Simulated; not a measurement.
TiPbO3 (tetragonal-perovskite type, space group P4mm)

```xyz
5
Lattice="3.8426 0.0000 0.0000 0.0000 3.8426 0.0000 0.0000 0.0000 4.4859" Properties=species:S:1:pos:R:3 pbc="T T T"
Ti     1.9213     1.9213     2.1310
Pb     0.0000     0.0000     0.1057
O      1.9213     1.9213     3.8721
O      1.9213     0.0000     1.6692
O      0.0000     1.9213     1.6692
```

Grid over V/V₀ and (c/a)/(c/a)₀, subscript 0 meaning the relaxed cell; the conventional c axis lies along z; no internal relaxation.

Level of theory: r2SCAN (plane waves to 500 eV, PAW, scalar-relativistic). k mesh 9×9×8 (Γ-centred), Fermi-Dirac smearing 0.05 eV. Stress and pressure are positive under compression. Points where atoms come too close for the PAW data are left out (x in tables, blank in figures). As the atoms are clamped, bonds stretch with the cell, which overstates energies and stresses. Spin-orbit coupling is left out, though Pb is heavy. The PAW data are the program's earlier set. TiPbO3 is run without spin polarisation. TiPbO3 was relaxed with its symmetry unable to fall.

Changes of σxx (GPa) from the point V/V₀ = 1.000, (c/a)/(c/a)₀ = 1.000 when one coordinate moves alone (two changes are said to add if the coupling is within 5 % of the smaller one, nearly so within 20 %):

```tsv
point	change
V/V₀ = 0.960, (c/a)/(c/a)₀ = 1.000	7.51
V/V₀ = 0.980, (c/a)/(c/a)₀ = 1.000	3.55
V/V₀ = 1.020, (c/a)/(c/a)₀ = 1.000	-3.19
V/V₀ = 1.040, (c/a)/(c/a)₀ = 1.000	-6.06
V/V₀ = 1.000, (c/a)/(c/a)₀ = 1.040	2.22
V/V₀ = 1.000, (c/a)/(c/a)₀ = 1.080	4.56
```

Problem. Do the two effects add at V/V₀ = 0.960, (c/a)/(c/a)₀ = 1.080? Give the computed change.

Solution. The sum of the single changes is 7.51 + (4.56) = 12.07; the calculation gives 12.84, so the coupling contributes 0.77 (under 20 % of the smaller single change, nearly additive).

Problem. Do the two effects add at V/V₀ = 1.020, (c/a)/(c/a)₀ = 1.040? Give the computed change.

Solution. The sum of the single changes is -3.19 + (2.22) = -0.97; the calculation gives -1.14, so the coupling contributes -0.17 (under 20 % of the smaller single change, nearly additive).

Problem. What is the change at V/V₀ = 0.980, (c/a)/(c/a)₀ = 1.080, where both move, and how far is it from the sum?

Solution. The sum of the single changes is 3.55 + (4.56) = 8.11; the calculation gives 8.48, so the coupling contributes 0.37 (under 20 % of the smaller single change, nearly additive).

(A scan under strain: stresses follow from slopes of the energy per volume, elastic moduli from its curvatures.)
